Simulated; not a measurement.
Input for the program (plane-wave DFT, PAW):

```yaml
crystal:
  lattice:
    - [5.9410808838, 0.0, 0.0]
    - [0.0, 5.9410808838, 0.0]
    - [0.0, 0.0, 5.9410808838]
  atoms:
    - { symbol: Sn, position: [0.0, 0.0, 0.0] }
    - { symbol: I, position: [0.5, 0.0, 0.0] }
    - { symbol: I, position: [0.0, 0.0, 0.5] }
    - { symbol: I, position: [0.0, 0.5, 0.0] }
basis:
  ecutwfc: 420
kpoints:
  mp_grid: { grid: [8, 8, 8] }
hamiltonian:
  xc: pbesol
scf:
  occupations: { method: gaussian, width: 0.1 }
output:
  forces: true
  stress: true
  eigenvalues: true
```

Command:
```bash
dft run input.yaml --threads 1 --pin off --max-ram 1331MiB --backend cpu --events-out ev --progress --plain --runs-dir out
```

Theory: DFT PBEsol, scalar-relativistic, plane waves, PAW.

Part of what the program printed, abridged (final results; tables in files aren't shown):

```
SCF 1 converged in 6 iterations: F = -28247.474358 eV  dr2 = 3.67e-9
SCF converged after 6 iterations
Free energy (F): -28247.474358 eV
Harris-Foulkes:  -28247.474358 eV  (|F-HF|=6.91e-11)
Internal energy: -28247.460582 eV  (E = F + TS)
E sigma→0 (E₀):  -28247.467470 eV
Entropy (-TS):   -0.013776 eV (-3.444 meV/atom)
Fermi energy:    2.235029 eV
--- Per-component energies (eV) ---
  E_band       = -1492.828043
  E_kinetic    = 752.242799
  E_local      = -9387.728108  (includes V_loc(G=0)·N_el)
  E_nonlocal   = -297.649378
  E_hartree    = 4761.277609
  E_xc         = -758.550015
  E_vxc        = -479.088922  (∫ρ·V_xc dr)
  E_paw        = -18273.397839  (= ΣΔE_a)
  E_vpaw       = -1603.163218  (= ΣTr[D̂ρ^β])
  E_aug_tail   = 0.000050  (compensation charges beyond the density's cutoff)
  E_ewald      = -5045.176967
  E_core_change = 1.521266  (= ΣΔE_core)
  E_smearing   = -0.013776  (= −TS)
--- Forces (eV/Å), atoms counted from 1 ---
  atom   1  Sn     0.00000000     0.00000000     0.00000000
  atom   2  I      0.00000000     0.00000000     0.00000000
  atom   3  I      0.00000000     0.00000000     0.00000000
  atom   4  I      0.00000000     0.00000000     0.00000000
--- Stress (GPa, compression-positive) ---
       -0.309500       0.000000       0.000000
        0.000000      -0.309500       0.000000
        0.000000       0.000000      -0.309500
  P = ⅓ Tr σ = -0.3095 GPa (-3.095 kbar)
--- Band table (eV; the first three rows and the last of 35) ---
  k-point 0: bands = ["-41.7903", "-41.7898", "-41.7898", "-41.7147", "-41.7147", "-41.7147", "-41.7136", "-41.7136", "-41.7136", "-41.5078", "-41.5078", "-41.5077", "-41.5077", "-41.5077", "-41.5073", "-19.1217", "-19.1217", "-19.0757", "-19.0757", "-19.0757", "-10.1198", "-9.0263", "-9.0263", "-2.7612", "-1.7329", "-1.7329", "-1.7329", "1.5277", "1.5277", "1.5277", "1.6056", "1.6056", "1.6056", "7.1475", "7.9123", "7.9123", "7.9123", "8.9599", "8.9599"]
  k-point 1: bands = ["-41.7903", "-41.7898", "-41.7898", "-41.7147", "-41.7146", "-41.7146", "-41.7137", "-41.7137", "-41.7136", "-41.5078", "-41.5077", "-41.5077", "-41.5077", "-41.5077", "-41.5073", "-19.1217", "-19.1214", "-19.0757", "-19.0757", "-19.0757", "-10.0905", "-9.0649", "-9.0258", "-3.1134", "-1.7145", "-1.7145", "-1.2135", "1.4897", "1.4897", "1.5079", "1.5867", "1.5867", "1.5965", "7.2844", "7.9370", "8.0207", "8.0207", "8.2439", "9.0232"]
  k-point 2: bands = ["-41.7903", "-41.7898", "-41.7898", "-41.7147", "-41.7145", "-41.7145", "-41.7138", "-41.7138", "-41.7136", "-41.5078", "-41.5077", "-41.5077", "-41.5077", "-41.5077", "-41.5074", "-19.1217", "-19.1206", "-19.0759", "-19.0759", "-19.0757", "-10.0085", "-9.1697", "-9.0246", "-3.5611", "-1.6684", "-1.6684", "-0.3240", "1.3633", "1.3633", "1.4611", "1.5782", "1.5782", "1.6230", "6.8417", "7.6496", "8.0003", "8.2556", "8.2556", "9.1112"]
  k-point 34: bands = ["-41.7899", "-41.7899", "-41.7899", "-41.7142", "-41.7142", "-41.7142", "-41.7141", "-41.7141", "-41.7141", "-41.5078", "-41.5076", "-41.5076", "-41.5076", "-41.5076", "-41.5076", "-19.1185", "-19.1185", "-19.0764", "-19.0764", "-19.0764", "-9.3639", "-9.3639", "-9.3639", "-5.8162", "0.2883", "0.2883", "0.2883", "0.9427", "0.9427", "2.2603", "2.2603", "2.2603", "3.7893", "3.7893", "3.7893", "4.2660", "7.7100", "10.1896", "10.1896"]
```

Self-consistency was reached.

 Spin polarisation was left out, and a magnetic state may lie lower.

Run time: the PBEsol single point behind this (4 atoms in its input) took 10 s on one thread (processor not recorded). The program was a development build.
